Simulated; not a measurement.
**LiBeF3: balancing the decomposition**

Theory: DFT PBE, scalar-relativistic, plane waves, PAW. Settings: cutoff 420 eV, Γ-centred meshes spaced at most about 0.3 Å⁻¹ (2π included), Gaussian smearing. No spin polarisation.

The zero of energy is the elements' standard structures at the same level (F₂ as a molecule); no fitted shifts are applied.

Temperature and zero-point effects are left out.

A trial structure of LiBeF3 (reached from: RbCuF3 type (Pm-3m); relaxed: space group Pm-3m (No. 221), a = 3.498 Å) has a formation energy of -2.834 eV/atom. At its composition the lowest mixture among the elements and 5 reference phases computed alike (others may be missing) consists of these:

```csv
phase,source,ΔE_f (eV/atom)
BeF2 (P3_121),Materials Project,-3.252
Li2BeF4 (R-3),Materials Project,-3.119
```

**Question.** Write the balanced decomposition and find its energy per atom, per formula unit and per mole of formula units.

**Answer.** Balancing Li, Be and F gives 2 LiBeF3 → BeF2 + Li2BeF4. The left side holds 10 atoms, and the products take 3/10 (BeF2) and 7/10 (Li2BeF4) of them. The mixture therefore lies at 3/10 × (-3.252) + 7/10 × (-3.119) = -3.159 eV/atom. The reaction energy is -3.159 − (-2.834) = -0.325 eV/atom. Times 5 atoms that is -1.625 eV per LiBeF3, and times 96.485 it is -157 kJ per mole of LiBeF3. Decomposition is downhill, so the trial structure is unstable against this mixture.
